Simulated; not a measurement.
With PBE (plane waves, PAW), Ga3Ni2 in the La2O3 or Ni2Al3 type structure (P-3m1) relaxes to a = 4.077 Å, c = 4.917 Å. Its formation energy from the elements is -0.41 eV/atom, with no fitted shifts.

Electronic character: metallic (no gap).

The workflow started from a Materials Project entry (that database holds measured and hypothetical structures alike); the Crystallography Open Database files this formula in space group No. 164, but the cells were not matched. Its standing as an ambient phase is unchecked. The PBE relaxation kept the symmetry of its start; its stability against distortions is not shown here. The run is not spin-polarised. Axis ratios of metals converge slowly with the k-mesh, so a and c are less sure than the volume. The references are the lowest solids computed at this level, not always the standard phases. Spin–orbit coupling is left out wherever it is not named.

Potentials: the later of the program's two PAW sets.
